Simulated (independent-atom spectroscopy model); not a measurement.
**Simulated characterisation of Sr₂CdPt₂**

Density 9.054 g/cm³ (from a cell in the Crystallography Open Database); formula mass 678 g/mol; mass fractions Sr 25.9 %, Cd 16.6 %, Pt 57.6 %.

**Microprobe k-ratios.** k-ratios are calculated against notional pure-element standards by Monte Carlo with 8000 tracks; absorption is included, secondary fluorescence is not, and H to Be give no line.

Beam 20 keV at normal incidence, take-off angle 40°.

| line | mass share (%) | k-ratio | k / mass fraction | escaping fraction | mean depth (nm) |
| --- | --- | --- | --- | --- | --- |
| Sr Lα | 25.9 | 0.235 | 0.91 | 0.60 | 320 |
| Cd Lα | 16.6 | 0.121 | 0.73 | 0.57 | 300 |
| Pt Mα | 57.6 | 0.435 | 0.76 | 0.52 | 320 |

**Electron backscattering and penetration.** Monte Carlo simulation with 6000 electron tracks, free-atom Dirac elastic cross sections and the Joy-Luo stopping power; no straggling, secondaries or channelling.

Beam tilt 0° from the normal.

| beam (keV) | backscatter coefficient | mean exit energy / beam energy | depth holding 99 % of tracks (nm) | median deposition depth (nm) | radius holding 90 % of exits (nm) |
| --- | --- | --- | --- | --- | --- |
| 2 | 0.39 | 0.72 | 41 | 11 | 17 |
| 10 | 0.42 | 0.75 | 370 | 110 | 180 |
| 30 | 0.44 | 0.77 | 2100 | 590 | 1000 |

Run times: of two timed runs behind this (inputs of 5 atoms), the shorter took 0.82 s of wall time and the longer 1.3 s, on one thread of Intel Xeon at 2.6 GHz (Ice Lake). The hosts were shared with other jobs.
